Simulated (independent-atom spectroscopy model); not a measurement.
X-ray reflectivity of MgO / VO₂ / LiNbO₃ / GaN

Model calculation of the specular X-ray reflectivity by Parratt recursion with Névot-Croce roughness and Henke factors; no beam divergence or background; θ is the grazing angle of incidence, not 2θ. Photon energy 8047.8 eV; layers from the top.

```csv
layer,density (g/cm³),thickness (nm),roughness of its top (nm)
MgO,3.43,3.65,0.75
VO₂,4.55,11.5,0.6
LiNbO₃,4.57,2.89,0.7
GaN,6.15,substrate,0.76
```

(θ (°), log₁₀ R): (0.100, -0.01), (0.150, -0.01), (0.200, -0.02), (0.250, -0.04), (0.300, -0.14), (0.350, -0.93), (0.400, -1.22), (0.450, -2.13), (0.500, -2.63), (0.550, -2.32), (0.600, -2.55), (0.650, -3.34), (0.700, -3.79), (0.750, -3.20), (0.800, -3.24), (0.850, -3.70), (0.900, -4.21), (0.950, -3.77), (1.000, -3.63), (1.050, -3.78), (1.100, -4.16), (1.150, -4.35), (1.200, -4.18), (1.250, -4.16), (1.300, -4.36), (1.350, -4.73), (1.400, -4.94), (1.450, -4.86), (1.500, -4.90), (1.550, -5.17), (1.600, -5.69), (1.650, -6.01), (1.700, -5.84), (1.750, -5.92), (1.800, -6.37), (1.850, -7.84), (1.900, -6.92), (1.950, -6.61), (2.000, -6.79), (2.050, -7.38)

The reflectivity stays below one half from 0.35° on. Away from its ends the grid shows 7 minima deeper than 0.02 in log₁₀ R, and log₁₀ R is -7.4 at 2.05°.
